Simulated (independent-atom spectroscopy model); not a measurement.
**Angle-resolved photoemission from 2.9 nm SiC on SrTiO₃**

Model calculation of the angle-resolved photoelectron peak ratio of a uniform film on a substrate, with effective attenuation lengths from TPP-2M inelastic mean free paths (nominal band gaps) corrected for elastic scattering by the single-scattering albedo, Dirac-Hartree-Slater cross sections, magic-angle geometry in the dipole approximation. Angles are from the surface normal. Film SiC (2.97 g/cm³) on SrTiO₃ (5.12 g/cm³), photon energy 1486.7 eV, peaks C 1s (film) and O 1s (substrate).

Attenuation lengths: 2.37 nm for the film peak in the film, 1.95 nm for the substrate peak in the film and 1.58 nm in the substrate.

The ratio is R = R∞·[1 − exp(−d/(L_f cos θ))]/exp(−d/(L_s cos θ)), with L_f and L_s the first two lengths and R∞ = 0.4509 the ratio of the bulk signals, which holds the third.

```csv
emission angle (°),film/substrate ratio
0,1.41
10,1.45
20,1.60
30,1.90
40,2.51
45,3.04
50,3.89
55,5.32
```
